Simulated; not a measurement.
Starting cell, IrO2 (rutile):

```
CELL_PARAMETERS angstrom
      4.52931     0.00000     0.00000
      0.00000     4.52931     0.00000
      0.00000     0.00000     3.17991
ATOMIC_POSITIONS crystal
  Ir 0.00000 0.00000 0.00000
  Ir 0.50000 0.50000 0.50000
  O  0.30844 0.30844 0.00000
  O  0.80844 0.19156 0.50000
  O  0.19156 0.80844 0.50000
  O  0.69156 0.69156 0.00000
```

In this cell atom 3 (O, nearest neighbour Ir at 1.976 Å; its periodic images, 3.2 Å or more away, move with it) is moved by s towards the nearest neighbour, unit vector (-0.707, -0.707, 0.000); all other atoms and the cell stay fixed.

The numbers are results of PBE (plane waves to 420 eV, PAW, scalar-relativistic), not measurements. k mesh 8×8×12 (Γ-centred), Fermi-Dirac smearing 0.05 eV. E stands for the smeared free energy. With partly filled bands, energies and forces of such displacements shift with the k mesh and the smearing. IrO2 is run without spin polarisation and with no Hubbard U. IrO2 was relaxed with its symmetry unable to fall. Spin-orbit coupling is left out, though Ir is heavy. The PAW data are the program's earlier set. The zero of ΔE is the undisplaced structure. The last digit holds for this mesh only.

```tsv
s (Å)	ΔE (meV/cell)
-0.200	549.8
-0.160	353.2
-0.120	199.6
-0.080	89.3
-0.040	22.6
0.000	0.0
0.040	22.8
0.080	92.8
0.120	withheld
0.160	388.3
0.200	624.4
```

Fit a polynomial form (powers 2, 3, 4) to the given rows and predict ΔE at s = 0.120.

Least squares on the 10 given rows: ΔE = (14170)·s² + (4571)·s³ + (12580)·s⁴, in meV/cell with s in Å; root-mean-square residual 0.74 meV/cell. At 0.120 the fit gives 214.6 meV/cell; the calculation gives 213.2 meV/cell, so the interpolation is off by 1.4 (+0.7 %). The quadratic term alone would give 204.0 meV/cell.

(For displaced atoms, the force is minus the slope of the energy, and its curvature is a force constant, which sets phonon frequencies.)
